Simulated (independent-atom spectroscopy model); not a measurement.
**LaCrSb₃: electron backscattering and penetration**

Material: LaCrSb₃, density 7.019 g/cm³ (from a DFT-relaxed cell). Monte Carlo simulation with 6000 electron tracks, free-atom Dirac elastic cross sections and the Joy-Luo stopping power; no straggling, secondaries or channelling.

Input settings:

```yaml
task: "sem"
elements: ["La", "Cr", "Sb"]
counts: [1, 1, 3]
density: 7.019   # g/cm^3
beam_energy: [10, 20, 30]   # keV
tilt: 0   # deg
```

Beam tilt 0° from the normal.

```
beam (keV)  backscatter coefficient  mean exit energy / beam energy  depth holding 99 % of tracks (nm)  median deposition depth (nm)  radius holding 90 % of exits (nm)
        10                     0.40                            0.74                                450                           130                                240
        20                     0.42                            0.74                               1400                           400                                720
        30                     0.40                            0.74                               2600                           790                               1400
```

Run: 2.3 s of CPU time on 1 thread of Intel(R) Xeon(R) Processor @ 2.60GHz (shared host), peak memory 0.87 GiB.
